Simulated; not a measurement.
A plane-wave DFT run (scalar-relativistic PAW potentials unless the input names others): input and command.

```yaml
crystal:
  lattice:
    - [3.8507104429, 0.0, 0.0]
    - [0.0, 3.8507104429, 0.0]
    - [0.0, 0.0, 24.7760656643]
  atoms:
    - { symbol: Tl, position: [0.5, 0.5, 0.3430730333] }
    - { symbol: Tl, position: [0.0, 0.0, 0.4207833223] }
    - { symbol: Tl, position: [0.5, 0.5, 0.4980820583] }
    - { symbol: Tl, position: [0.0, 0.0, 0.5703402894] }
    - { symbol: C, position: [0.25, 0.5, 0.6610759022] }
basis:
  ecutwfc: 420
kpoints:
  mp_grid: { grid: [8, 8, 1] }
hamiltonian:
  xc: pbesol
scf:
  occupations: { method: gaussian, width: 0.1 }
  convergence: { dr2_threshold: 1.0e-16 }
  max_iter: 75
output:
  forces: true
  eigenvalues: true
  stress: true
efield:
  axis: 3
  dipole_correction: true
  ramp_width: 0.04
```

```bash
dft run input.yaml --threads 1 --pin off --max-ram 3072MiB --backend cpu --events-out ev --progress --plain --runs-dir out
```

Abridged log:
```
Pseudopotentials: kind: paw
Pseudopotential: Tl, paw, valence charge 13, recommended cutoff 420 eV (normal)
Pseudopotential: C, paw, valence charge 4, recommended cutoff 420 eV (normal)
Functional definition: PBEsol
Crystal: 5 atoms, lattice volume = 367.379 Å³
Basis set: ecut = 420 eV, 7243 PW (Γ), exchange–correlation on 54×54×360 points (8 copies of the dense FFT grid, shifted against one another)
Bands: 34, of which v1, the nominal top of the filled ones, is band 28 counted from 1 (27 counted from 0)
Symmetry: 2 space group operations
Space group: Pm (ITA 6), of the structure as read, at distance tolerance 7.2e-5 Å
k-points: 25 of 64 (time reversal used)
Initial density: superposition of atomic densities (neutral atoms: chi_scale 0, normalization atom), corrected by the library's trained network
Initial wavefunctions: pseudopotential atomic-orbital guess
Functional: x = pbesol(κ = 0.804, μ = 0.12345679), c = pbesol(β = 0.046)
SCF iter   1: F=—  HF=-45421.250646 eV  |F-HF|=—  |Δ(HF+E_count)|=         —  Δρ=1.21e-2  dr2=5.09e0  ethr=1.77e-3  p=-0.220 e·Å  D=-1.08e-1 V/Å  ΔV_dip=2.68 eV  dr2_dipole=2.06e0  V_vac-E_F(+/−)=6.03/3.35 eV  ⟨swp⟩=7.4  Hψ=4031  notcnv=0
efield: sawtooth ramp at fractional position 0.9821 (placed from the atoms, in the widest stretch of the axis that holds none; the zero of the levels goes with the place), width 0.0400; the density the first Hamiltonian is built on has a dipole p = -0.220 e·Å; the dipole correction subtracts the counter field D = -1.08e-1 V/Å, which shifts the + side's vacuum level by +2.68 eV against the − side's; the planar-averaged density in the ramp window peaks in size at 8.5e-6 e/Å³
SCF iter   2: F=—  HF=-45421.143251 eV  |F-HF|=—  |Δ(HF+E_count)|=   1.07e-1  Δρ=5.69e-3  dr2=1.00e0  ethr=1.77e-3  p=-0.175 e·Å  D=-8.60e-2 V/Å  ΔV_dip=2.13 eV  dr2_dipole=4.25e-1  V_vac-E_F(+/−)=5.79/3.66 eV  ⟨swp⟩=2.0  Hψ=1104  notcnv=0  defer=12
SCF iter   3: F=—  HF=-45421.123291 eV  |F-HF|=—  |Δ(HF+E_count)|=   2.00e-2  Δρ=1.14e-3  dr2=1.10e-2  ethr=1.77e-3  p=-0.192 e·Å  D=-9.45e-2 V/Å  ΔV_dip=2.34 eV  dr2_dipole=2.29e-3  V_vac-E_F(+/−)=5.89/3.55 eV  ⟨swp⟩=1.0  Hψ=830  notcnv=0  defer=12
SCF iter   4: F=—  HF=-45421.123504 eV  |F-HF|=—  |Δ(HF+E_count)|=   2.13e-4  Δρ=3.80e-4  dr2=6.76e-4  ethr=1.96e-5  p=-0.194 e·Å  D=-9.56e-2 V/Å  ΔV_dip=2.37 eV  dr2_dipole=1.03e-6  V_vac-E_F(+/−)=5.91/3.54 eV  ⟨swp⟩=2.3  Hψ=1190  notcnv=0  defer=17
SCF iter   5: F=—  HF=-45421.123507 eV  |F-HF|=—  |Δ(HF+E_count)|=   2.69e-6  Δρ=1.40e-4  dr2=9.54e-5  ethr=1.21e-6  p=-0.196 e·Å  D=-9.66e-2 V/Å  ΔV_dip=2.39 eV  dr2_dipole=2.91e-6  V_vac-E_F(+/−)=5.92/3.53 eV  ⟨swp⟩=2.4  Hψ=1544  notcnv=0  defer=17
SCF iter   6: F=—  HF=-45421.123494 eV  |F-HF|=—  |Δ(HF+E_count)|=   1.28e-5  Δρ=3.47e-5  dr2=2.51e-5  ethr=1.70e-7  p=-0.197 e·Å  D=-9.71e-2 V/Å  ΔV_dip=2.41 eV  dr2_dipole=1.09e-5  V_vac-E_F(+/−)=5.93/3.53 eV  ⟨swp⟩=2.0  Hψ=1508  notcnv=0  defer=17
SCF iter   7: F=—  HF=-45421.123498 eV  |F-HF|=—  |Δ(HF+E_count)|=   4.29e-6  Δρ=2.63e-5  dr2=7.23e-6  ethr=4.48e-8  p=-0.198 e·Å  D=-9.74e-2 V/Å  ΔV_dip=2.41 eV  dr2_dipole=6.72e-7  V_vac-E_F(+/−)=5.94/3.53 eV  ⟨swp⟩=2.3  Hψ=1382  notcnv=0  defer=17
SCF iter   8: F=—  HF=-45421.123494 eV  |F-HF|=—  |Δ(HF+E_count)|=   4.70e-6  Δρ=1.07e-5  dr2=1.68e-6  ethr=1.29e-8  p=-0.198 e·Å  D=-9.75e-2 V/Å  ΔV_dip=2.42 eV  dr2_dipole=2.67e-7  V_vac-E_F(+/−)=5.94/3.53 eV  ⟨swp⟩=2.3  Hψ=1292  notcnv=0  defer=17
   ...
SCF iter  12: F=—  HF=-45421.123282 eV  |F-HF|=—  |Δ(HF+E_count)|=   1.38e-9  Δρ=8.78e-8  dr2=1.06e-10  ethr=1.29e-12  p=-0.198 e·Å  D=-9.76e-2 V/Å  ΔV_dip=2.42 eV  dr2_dipole=2.08e-11  V_vac-E_F(+/−)=5.95/3.53 eV  ⟨swp⟩=2.0  Hψ=1485  notcnv=0  defer=14
SCF iter  13: F=—  HF=-45421.123282 eV  |F-HF|=—  |Δ(HF+E_count)|=  7.28e-11  Δρ=3.79e-8  dr2=8.13e-12  ethr=1.90e-13 (applied; sched 1.00e-12) p=-0.198 e·Å  D=-9.76e-2 V/Å  ΔV_dip=2.42 eV  dr2_dipole=4.49e-13  V_vac-E_F(+/−)=5.95/3.53 eV  ⟨swp⟩=2.4  Hψ=1362  notcnv=0  defer=19
SCF iter  14: F=—  HF=-45421.123282 eV  |F-HF|=—  |Δ(HF+E_count)|=  1.46e-11  Δρ=1.79e-8  dr2=1.55e-12  ethr=1.45e-14 (applied; sched 1.00e-12) p=-0.198 e·Å  D=-9.76e-2 V/Å  ΔV_dip=2.42 eV  dr2_dipole=6.00e-14  V_vac-E_F(+/−)=5.95/3.53 eV  ⟨swp⟩=2.0  Hψ=1499  notcnv=0  defer=19
SCF iter  15: F=—  HF=-45421.123282 eV  |F-HF|=—  |Δ(HF+E_count)|=  1.46e-11  Δρ=4.73e-9  dr2=8.60e-14  ethr=2.76e-15 (applied; sched 1.00e-12) p=-0.198 e·Å  D=-9.76e-2 V/Å  ΔV_dip=2.42 eV  dr2_dipole=2.76e-15  V_vac-E_F(+/−)=5.95/3.53 eV  ⟨swp⟩=2.0  Hψ=1520  notcnv=0  defer=19
SCF iter  16: F=—  HF=-45421.123282 eV  |F-HF|=—  |Δ(HF+E_count)|=  7.28e-12  Δρ=1.51e-9  dr2=2.12e-14  ethr=1.54e-16 (applied; sched 1.00e-12) p=-0.198 e·Å  D=-9.76e-2 V/Å  ΔV_dip=2.42 eV  dr2_dipole=1.70e-15  V_vac-E_F(+/−)=5.95/3.53 eV  ⟨swp⟩=2.1  Hψ=1387  notcnv=0  defer=20
SCF iter  17: F=—  HF=-45421.123282 eV  |F-HF|=—  |Δ(HF+E_count)|=  1.46e-11  Δρ=6.01e-10  dr2=2.34e-15  ethr=3.78e-17 (applied; sched 1.00e-12) p=-0.198 e·Å  D=-9.76e-2 V/Å  ΔV_dip=2.42 eV  dr2_dipole=2.11e-16  V_vac-E_F(+/−)=5.95/3.53 eV  ⟨swp⟩=2.0  Hψ=1396  notcnv=0  defer=20
SCF iter  18: F=—  HF=-45421.123282 eV  |F-HF|=—  |Δ(HF+E_count)|=  2.91e-11  Δρ=1.99e-10  dr2=3.18e-16  ethr=4.18e-18 (applied; sched 1.00e-12) p=-0.198 e·Å  D=-9.76e-2 V/Å  ΔV_dip=2.42 eV  dr2_dipole=3.46e-17  V_vac-E_F(+/−)=5.95/3.53 eV  ⟨swp⟩=2.2  Hψ=1477  notcnv=0  defer=20
SCF iter  19: F=-45421.123282 eV  HF=-45421.123282 eV  |F-HF|=0.00e0  |Δ(HF+E_count)|=  1.46e-11  Δρ=7.51e-11  dr2=4.41e-17  ethr=1.00e-12  p=-0.198 e·Å  D=-9.76e-2 V/Å  ΔV_dip=2.42 eV  dr2_dipole=4.84e-18  V_vac-E_F(+/−)=5.95/3.53 eV  ⟨swp⟩=6.2  Hψ=1939  notcnv=0
SCF 1 converged in 19 iterations: F = -45421.123282 eV  dr2 = 4.41e-17
SCF converged after 19 iterations
Free energy (F): -45421.123282 eV
Harris-Foulkes:  -45421.123282 eV  (|F-HF|=0.00e0)
Internal energy: -45421.100710 eV  (E = F + TS)
E sigma→0 (E₀):  -45421.111996 eV
Entropy (-TS):   -0.022572 eV (-4.514 meV/atom)
Fermi energy:    0.170580 eV
Dipole field:    D = -0.097631 V/Å  (p = -0.198218 e·Å, saw-weighted, corrected)
Work function:   Φ+ = 5.9461 eV   Φ− = 3.5272 eV
Levels:          The Fermi level and band energies are counted from a zero that moves with the ramp; work functions are not
--- Forces (eV/Å), atoms counted from 1 ---
  atom   1  Tl     0.05736040     0.00000000     0.13989657
  atom   2  Tl    -0.00560932     0.00000000    -0.08841351
  atom   3  Tl     0.00012205     0.00000000    -0.05425893
  atom   4  Tl     0.29828971     0.00000000     1.43517886
  atom   5  C     -0.35016285     0.00000000    -1.43240260
--- Stress (GPa, compression-positive) ---
       -0.890623       0.000000      -0.475190
        0.000000      -1.406614       0.000000
       -0.475190       0.000000      -1.562665
  P = ⅓ Tr σ = -1.2866 GPa (-12.866 kbar)
```

One setting here is needlessly strict: a threshold far tighter than needed (scf.convergence.dr2_threshold: not typed → 1e-16). It leaves the result as it was and can only cost iterations: the run converged in 19 SCF iterations (reference: 10) with an energy at zero smearing within 0.01 meV/atom of the reference's, pressure -1.29 GPa (averaged over a cell that holds vacuum), largest force 1.475 eV/Å, no gap on the mesh. A reference run from the same start on usual settings converged with pressure -1.29 GPa (averaged over a cell that holds vacuum), largest force 1.475 eV/Å, no gap on the mesh.